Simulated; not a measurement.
What does the program print for the nuclei with this input?

The cell is a Materials Project structure (computed, not necessarily an observed phase).

```yaml
crystal:
  lattice:
    - [6.0523753162, 0.0, 0.0]
    - [2.1388468241, 5.6839061695, 0.0]
    - [2.9207306617, -0.7132228831, 8.0961289919]
  atoms:
    - { symbol: Ca, position: [0.734871, 0.783243, 0.845494] }
    - { symbol: Ca, position: [0.265129, 0.216757, 0.154506] }
    - { symbol: Ca, position: [0.191374, 0.727424, 0.018824] }
    - { symbol: Ca, position: [0.808626, 0.272576, 0.981176] }
    - { symbol: Ca, position: [0.059537, 0.733939, 0.43118] }
    - { symbol: Ca, position: [0.940463, 0.266061, 0.56882] }
    - { symbol: Ca, position: [0.57185, 0.209608, 0.379276] }
    - { symbol: Ca, position: [0.42815, 0.790392, 0.620724] }
    - { symbol: Ru, position: [0.614726, 0.70094, 0.243248], spin: 2.0 }
    - { symbol: Ru, position: [0.385274, 0.29906, 0.756752], spin: 2.0 }
    - { symbol: "N", position: [0.301612, 0.982053, 0.383223] }
    - { symbol: "N", position: [0.698388, 0.017947, 0.616777] }
    - { symbol: "N", position: [0.731399, 0.944837, 0.109897] }
    - { symbol: "N", position: [0.268601, 0.055163, 0.890103] }
    - { symbol: "N", position: [0.419214, 0.521191, 0.202364] }
    - { symbol: "N", position: [0.580786, 0.478809, 0.797636] }
    - { symbol: "N", position: [0.171509, 0.503671, 0.661618] }
    - { symbol: "N", position: [0.828491, 0.496329, 0.338382] }
magnetization:
  spin_polarized: true
kpoints:
  mp_grid: { grid: [6, 6, 4] }
scf:
  occupations: { method: fermi_dirac, width: 0.05 }
hamiltonian:
  xc: r2scan
  pseudopotentials: { kind: paw }
output:
  forces: true
  stress: true
  populations: true
  efg:
    quadrupole_moments_barn: { Ca: -0.0408, Ru: 0.079, "N": 0.02044 }
    contact_densities: true
  write_density: true
  write_potential: true
  elf: true
  volumetric_format: npy
```

```sh
dft run input.yaml --threads 2 --pin off --max-ram 5120MiB --backend cpu --events-out ev --progress --plain --runs-dir out
```

Of the output, the block on the nuclei alone is shown; the set-up, the SCF iterations, energies, forces and stress are cut. One atom of each set with nearly equal values is shown.

```
--- PAW observables at the nuclei: V_zz in 10²¹ V/m², potentials from the cell's mean, atoms counted from 1 ---
  atom   1  Ca V_zz =    -2.241671   η = 0.4377   by run symmetry: allowed   C_q = +2.2115 MHz
            electrostatic potential = -2216.588872 V   contact ρ = 41204.685876 e/Å³   contact ρ_s (e/Å³): all electrons +0.000002, valence +0.000002
  atom   3  Ca V_zz =    -5.004716   η = 0.9774   by run symmetry: allowed   C_q = +4.9374 MHz
            electrostatic potential = -2216.580151 V   contact ρ = 41204.747944 e/Å³   contact ρ_s (e/Å³): all electrons -0.000006, valence -0.000007
  atom   5  Ca V_zz =    +5.810485   η = 0.7746   by run symmetry: allowed   C_q = -5.7323 MHz
            electrostatic potential = -2217.015517 V   contact ρ = 41205.058918 e/Å³   contact ρ_s (e/Å³): all electrons -0.000007, valence -0.000007
  atom   7  Ca V_zz =    +3.859601   η = 0.4641   by run symmetry: allowed   C_q = -3.8076 MHz
            electrostatic potential = -2216.680370 V   contact ρ = 41204.276346 e/Å³   contact ρ_s (e/Å³): all electrons +0.000003, valence +0.000003
  atom   9  Ru V_zz =   +21.002487   η = 0.2600   by run symmetry: allowed   C_q = +40.1192 MHz
            electrostatic potential = -6789.780509 V   contact ρ = 719003.159230 e/Å³   contact ρ_s (e/Å³): all electrons -0.000083, valence -0.000038
  atom  11  N  V_zz =    +4.874124   η = 0.6831   by run symmetry: allowed   C_q = +2.4090 MHz
            electrostatic potential = -516.901080 V   contact ρ = 1412.683125 e/Å³   contact ρ_s (e/Å³): all electrons -0.000003, valence -0.000007
  atom  13  N  V_zz =    -4.169073   η = 0.3237   by run symmetry: allowed   C_q = -2.0605 MHz
            electrostatic potential = -516.597031 V   contact ρ = 1412.690008 e/Å³   contact ρ_s (e/Å³): all electrons +0.000000, valence -0.000001
  atom  15  N  V_zz =    -4.359046   η = 0.8404   by run symmetry: allowed   C_q = -2.1544 MHz
            electrostatic potential = -516.706981 V   contact ρ = 1412.530662 e/Å³   contact ρ_s (e/Å³): all electrons -0.000002, valence -0.000001
  atom  17  N  V_zz =    +1.370662   η = 0.6928   by run symmetry: allowed   C_q = +0.6774 MHz
            electrostatic potential = -515.731609 V   contact ρ = 1413.511818 e/Å³   contact ρ_s (e/Å³): all electrons -0.000000, valence +0.000006
```

The run took 13 min of wall time (26 min of CPU time) and 3.5 GiB at its peak, on 2 threads of Arm Neoverse V2 (aarch64; 8 cores open to the job, memory cap 5.0 GiB, no GPU), a shared host with a load of 0.4 a core.

The largest force is 0.6 eV/Å, so the atoms aren't at the calculated equilibrium and relaxing them would move these values. The program didn't check the stability of this electronic state in full, so a lower one may lie near. With no gap above 0.1 eV, as in a metal, the gradients can converge slowly in k. Without spin–orbit coupling (the program notes it for Ru) the gradients can shift by some per cent, and by up to a factor of two, as the program warns. With these PAW files V_zz is typically within 2 to 3 % of all-electron values, but misses above 10 % occur on Ru. Semilocal functionals make gaps too small and can close them, so the real compound need not be a metal. The start moments die out, and the run ends without spin.
